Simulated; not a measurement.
# CmPd in the CsCl-type structure

Level of theory: DFT, r²SCAN, scalar-relativistic, collinear spin; plane waves to 500 eV with PAW datasets, Γ-centred 10×10×10 mesh, 0.05 eV Gaussian smearing. The datasets are the program's generated set soft_2.

```
Cm Pd
1.0
     3.55433    0.00000    0.00000
     0.00000    3.55433    0.00000
     0.00000    0.00000    3.55433
Cm Pd
1 1
Direct
  0.00000 0.00000 0.00000
  0.50000 0.50000 0.50000
```

The start was a prototype's sites filled with these elements, not a measured cell.

The geometry is fixed. Moments are started on Cm in several ways. q is the propagation vector of an order in a doubled cell, in units of this cell's reciprocal vectors; doubled cells take an equivalent mesh or are counted from a ferromagnetic run in the same cell, unless said otherwise. Energies count from the first row, the state in which the cell was relaxed.

The starts:
- ferromagnetic
- no spin polarisation
- antiparallel, q = (0, 0, 1/2)
- antiparallel, q = (0, 1/2, 1/2)
- antiparallel, q = (1/2, 1/2, 1/2)

Question: Which start ends lowest?

Answer: Lowest: antiparallel, q = (0, 1/2, 1/2).

| start | largest typed moment (μB) | ΔE (meV/atom) | gap on the mesh (eV) | P (GPa) | final spin moments (μB) |
| --- | --- | --- | --- | --- | --- |
| ferromagnetic | 7.60 | 0.0 | metal | 0.0 | Cm 6.91; Pd 0.05 |
| no spin polarisation | 0.00 | 2761.2 | metal | -4.3 | none |
| antiparallel, q = (0, 0, 1/2) | 7.00 | 6.0 | metal | -0.2 | Cm 6.87, -6.87 |
| antiparallel, q = (0, 1/2, 1/2) | 7.00 | -3.3 | metal | -0.2 | Cm 6.90, -6.90 |
| antiparallel, q = (1/2, 1/2, 1/2) | 7.00 | 11.0 | metal | 0.0 | Cm 6.86, -6.86 |

The next distinct energy lies only 3.3 meV/atom above the lowest at one geometry; relaxing each state, or a finer mesh, could change the order.

The program noted a lower state or an instability beside: antiparallel, q = (0, 0, 1/2); antiparallel, q = (1/2, 1/2, 1/2). The lower rows of the table may be what it saw.

The row without spin polarisation prices the pairing of the open shell's electrons, not a magnetic ordering energy.

Only orders that fit these small cells were tried, so the real crystal's order may be another.

Without a U the 5f levels of Cm lie too near the Fermi level, so their share of the states there, and what hangs on it, is overstated. Spin–orbit coupling, which matters for such heavy elements, is left out. The run wasn't fully tested for a lower electronic state. Site moments are of spin, integrated over atomic spheres.

Timing: 7 of the runs behind this (inputs of 2 to 4 atoms) took 23 s to 5.9 min of wall time each (median 50 s), on 2 threads (processor not recorded). The program was a development build.
